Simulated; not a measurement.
**Is this ZrBr2 structure a true minimum?**

It was reached by relaxing an invented guess, and it needn't be the stable form of this composition.

Computed with an electronic-structure code, DFT PBE, scalar-relativistic, plane waves, PAW. Plane waves to 420 eV, a k mesh through Γ of 12×12×10 on the computed 3-atom cell and Gaussian smearing (0.10 eV); no spin polarisation.

The cell below (3 atoms, space group P4/mmm (No. 123)) is relaxed within its symmetry.

```
Zr Br
1.0
     3.91452    0.00000    0.00000
     0.00000    3.91452    0.00000
     0.00000    0.00000    5.31319
Zr Br
1 2
Direct
  0.00000 0.00000 0.00000
  0.00000 0.00000 0.50000
  0.50000 0.50000 0.00000
```

For the test a repeat of it with 6 atoms (edges 3.91, 3.91, 10.63 Å) was strained at random (σ = 1.5 % a component), the atoms were moved at random (σ = 0.10 Å), and all was relaxed again on a coarse 6×6×2 mesh (in the run’s order of axes) with 0.20 eV smearing, with no symmetry imposed.

The cell is a metal run without spin; a magnetic state may lie lower.

Question: Does it come back?

Answer: It doesn't return. The energy falls by 70 meV/atom on that mesh, the volume changes by 1.2 %, and the end has space group Pmmm (No. 47) at a loose tolerance. Relaxed again on a 14×10×10 mesh with 0.10 eV smearing, the new structure lies 55 meV/atom below the first (mesh in the axes of the run's cell; the cell below is made exact in the group named). Space group Pmmm (No. 47), orthorhombic, a = 3.417 Å, b = 4.573 Å, c = 5.274 Å. Around Zr lie 2 Br at 2.64 Å, 4 Br at 2.85 Å and 2 Zr at 3.42 Å; Br on its first site has 2 Zr at 2.64 Å; Br on its second site is surrounded by 4 Zr at 2.85 Å.

```cif
data_structure
_symmetry_space_group_name_H-M 'Pmmm'
_symmetry_Int_Tables_number 47
_cell_length_a 3.4172
_cell_length_b 4.5729
_cell_length_c 5.2742
_cell_angle_alpha 90.000
_cell_angle_beta 90.000
_cell_angle_gamma 90.000
_cell_volume 82.42
loop_
_atom_site_label
_atom_site_type_symbol
_atom_site_symmetry_multiplicity
_atom_site_Wyckoff_symbol
_atom_site_fract_x
_atom_site_fract_y
_atom_site_fract_z
_atom_site_occupancy
Zr1 Zr 1 b 0.50000 0.00000 0.00000 1
Br1 Br 1 d 0.50000 0.00000 0.50000 1
Br2 Br 1 e 0.00000 0.50000 0.00000 1
```

Wall time of the runs, where recorded: PBE single point (6 atoms), 10 s; PBE cell relaxation (3 runs, 3 to 6 atoms), 54 s to 4.6 min each. They ran on one thread of Arm Neoverse V1. Launch command: `dft run input.yaml --threads 1 --pin off --max-ram 2048MiB --backend cpu --events-out ev --progress --plain --runs-dir out`. The times give a sense of scale, and aren't a controlled comparison. The hosts were shared with other jobs. The program was a development build.
